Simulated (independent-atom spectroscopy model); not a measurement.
Simulated ion backscattering from a thin film (Rutherford cross sections with L'Ecuyer screening, mean atomic weights, no energy loss or resonances); ideal resolution, and atoms about as light as the ion give no peak. Conditions: 0.2 MeV ¹H ions, scattering angle 165°.

Q: Which composition gives this spectrum?

```tsv
energy (keV)	relative intensity
156.1	7.3
181.2	7.6
186.3	12.8
195.8	100.0
```

In this model the signal per atom, relative to the largest, is 0.0122 for the peak at 156.1, 0.0760 for the peak at 181.2, 0.128 for the peak at 186.3, 1.00 for the peak at 195.8.

A. Ca₃Fe₂Re₂O₁₂
B. CaFeReO₆
C. Ca₂Fe₃Re₃O₆
D. Ca₂FeReO₆

A: B. Assignments: 156.1 O, 181.2 Ca, 186.3 Fe, 195.8 Re. Intensity over signal per atom gives O 7.3/0.0122 ≈ 600, Ca 7.6/0.0760 ≈ 100, Fe 12.8/0.128 ≈ 100, Re 100.0/1.00 ≈ 100, in the ratio 6 : 1 : 1 : 1.
